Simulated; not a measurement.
LaGa2 in space group P6/mmm (No. 191; La on 1a, Ga on 2d) under volume change, the unnamed program at the PBE level (PAW), shape and atoms relaxed at each volume.

| V (Å³/atom) | E − E(relaxed) (meV/atom) | P (GPa) |
|---|---|---|
| 21.987 | 46.9 | 7.47 |
| 22.712 | 19.7 | 4.59 |
| 23.437 | [?] | [?] |
| 24.162 | 0.0 | 0.01 |
| 24.887 | 4.2 | -1.80 |
| 25.612 | [?] | [?] |
| 26.337 | 34.0 | -4.63 |

Task: Fill in the missing entries.

Result: 
- 25.612, E − E(relaxed) (meV/atom): 15.9
- 25.612, P (GPa): -3.33
- 23.437, E − E(relaxed) (meV/atom): 4.7
- 23.437, P (GPa): 2.13

Task: What does a third-order Birch–Murnaghan fit give for V₀, B₀ and B′?

Result: V₀ = 24.17 Å³/atom, B₀ = 64.8 GPa, B′ = 4.2.

The workflow started from a Materials Project entry (that database holds measured and hypothetical structures alike); the Crystallography Open Database files this formula in space group No. 191, but the cells were not matched. Whether it is the stable phase at ambient conditions was not checked. Symmetry was held in the PBE relaxation; of distortions, only those at the zone centre were tested. Scalar-relativistic: spin–orbit coupling is off unless named, which matters more the heavier the elements.

Potentials: the later of the program's two PAW sets.
